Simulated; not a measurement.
Sr$_{3}$BiN (anti-perovskite, Pm-3m) under volume change, plane-wave PAW r²SCAN, scaled uniformly.

```csv
V (Å³/atom),E − E(relaxed) (meV/atom),P (GPa),gap on the k-mesh (eV)
25.940,40.3,5.48,0.42
26.795,16.9,3.35,0.49
27.650,4.0,1.54,0.54
28.505,0.0,-0.01,0.60
29.360,3.6,-1.33,0.64
30.215,13.8,-2.46,0.69
31.070,29.6,-3.42,0.66
```

Task: What does a third-order Birch–Murnaghan fit give for V₀, B₀ and B′?

Result: V₀ = 28.50 Å³/atom, B₀ = 47.6 GPa, B′ = 4.2.

The workflow started from a Materials Project entry (that database holds measured and hypothetical structures alike); the Crystallography Open Database copy checked does not list it. Its standing as an ambient phase is unchecked. Symmetry was held in the r²SCAN relaxation; its stability against distortions is not shown here. Spin–orbit coupling is left out wherever it is not named.

Potentials: the later of the program's two PAW sets.
